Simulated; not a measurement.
Relaxed-ion elastic tensor of SiGe (NiAs type, P6_3/mmc) in GPa (Voigt order), PBEsol in a plane-wave PAW code; density 4.77 g/cm³, 17.54 Å³ per atom.

```
 108  50.5  82.1   0.0   0.0   0.0
50.5   108  82.1   0.0   0.0   0.0
82.1  82.1   143   0.0   0.0   0.0
 0.0   0.0   0.0  38.8   0.0   0.0
 0.0   0.0   0.0   0.0  38.8   0.0
 0.0   0.0   0.0   0.0   0.0  28.6
```

Is the crystal mechanically stable?

Yes: the smallest eigenvalue of C is 28.6 GPa.

Work out the Voigt, Reuss and Hill averages.

K_V = 87.6, K_R = 79.0, K_H = 83.3; G_V = 30.9, G_R = 28.0, G_H = 29.4 GPa.

Give Young's modulus, Poisson's ratio, Pugh's ratio and the universal anisotropy index.

E = 9KG/(3K + G) = 79.0 GPa; ν = 0.34; K/G = 2.83 (ductile by the Pugh limit of 1.75); A_U = 5G_V/G_R + K_V/K_R − 6 = 0.62.

Estimate the sound speeds and the Debye temperature.

v_l = √((K + 4G/3)/ρ) = 5070 m/s, v_t = √(G/ρ) = 2480 m/s, mean 2790 m/s; Θ = (h/k)(3n/4πV)^(1/3) v_m = 320 K.

How much does each axis shrink under pressure?

Linear compressibilities β_i = Σ_j S_ij (j = 1 to 3): x 6.7, y 6.7, z -0.65 per TPa.

A made-up cell: these elements were put on the sites of a structure type; neither database checked (COD, Materials Project) lists it. Its standing as an ambient phase is unchecked. The cell was relaxed with PBEsol under the symmetry of its start; of distortions, only those at the zone centre were tested. As this level gives no gap, shear constants depend on the k-mesh and smearing (Fermi–Dirac, 0.1 eV here). On the denser mesh and wider smearing of the elastic run this cell carries a stress of 0.3 GPa.

Potentials: the earlier of the program's two PAW sets. The files were generated under PBE; for other functionals the program regenerates the frozen cores, and for LDA and PBEsol the local potential too.
